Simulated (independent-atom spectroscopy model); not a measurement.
**X-ray reflectivity of La₂O₃ / AlN / AlAs / Si**

Calculated: specular X-ray reflectivity by Parratt recursion with Névot-Croce roughness and Henke factors; no beam divergence or background; θ is the grazing angle of incidence, not 2θ. Photon energy 10000 eV; layers from the top.

```csv
layer,density (g/cm³),thickness (nm),roughness of its top (nm)
La₂O₃,6.45,16,0.12
AlN,2.82,3.89,0.17
AlAs,3.35,4.45,0.16
Si,2.33,substrate,0.54
```

(θ (°), log₁₀ R): (0.080, -0.03), (0.110, -0.04), (0.140, -0.05), (0.170, -0.07), (0.200, -0.10), (0.230, -0.15), (0.260, -0.26), (0.290, -0.49), (0.320, -0.93), (0.350, -1.64), (0.380, -1.65), (0.410, -1.43), (0.440, -1.49), (0.470, -1.81), (0.500, -2.42), (0.530, -2.71), (0.560, -2.33), (0.590, -2.20), (0.620, -2.26), (0.650, -2.44), (0.680, -2.74), (0.710, -3.14), (0.740, -3.26), (0.770, -2.96), (0.800, -2.77), (0.830, -2.75), (0.860, -2.92), (0.890, -3.29), (0.920, -3.79), (0.950, -3.65), (0.980, -3.34), (1.010, -3.22), (1.040, -3.24), (1.070, -3.36), (1.100, -3.59), (1.130, -3.96), (1.160, -4.19), (1.190, -3.86), (1.220, -3.59), (1.250, -3.50), (1.280, -3.58), (1.310, -3.86), (1.340, -4.35), (1.370, -4.54), (1.400, -4.13), (1.430, -3.90), (1.460, -3.83), (1.490, -3.90), (1.520, -4.09), (1.550, -4.44), (1.580, -4.79), (1.610, -4.55), (1.640, -4.24), (1.670, -4.09), (1.700, -4.10), (1.730, -4.27), (1.760, -4.60), (1.790, -4.97), (1.820, -4.85), (1.850, -4.55)

The reflectivity stays below one half from 0.29° on. Away from its ends the grid shows 8 minima deeper than 0.02 in log₁₀ R, and log₁₀ R is -4.5 at 1.85°.
